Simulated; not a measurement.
NbC (rock salt, Fm-3m) at seven volumes, plane-wave PAW r²SCAN, scaled uniformly. One row is withheld.

```tsv
V (Å³/atom)	P (GPa)
10.239	35.68
10.577	21.90
10.915	10.10
11.252	0.00
11.590	-8.65
11.927	-16.05
12.265	?
```

Problem. Fit the shown pressures and predict the withheld one.

Solution. P = (3/2)B₀(x^(7/2) − x^(5/2))[1 + (3/4)(B′ − 4)(x − 1)] with x = (V₀/V)^(2/3). Least squares on the six rows gives V₀ = 11.253 Å³/atom, B₀ = 311 GPa, B′ = 4.13. At V = 12.265, x = 0.9442 and P = -22.42 GPa. The run itself gave -22.38 GPa.

The r²SCAN relaxation kept the symmetry of its start; of distortions, only those at the zone centre were tested. No spin polarisation was allowed.

Potentials: the later of the program's two PAW sets.
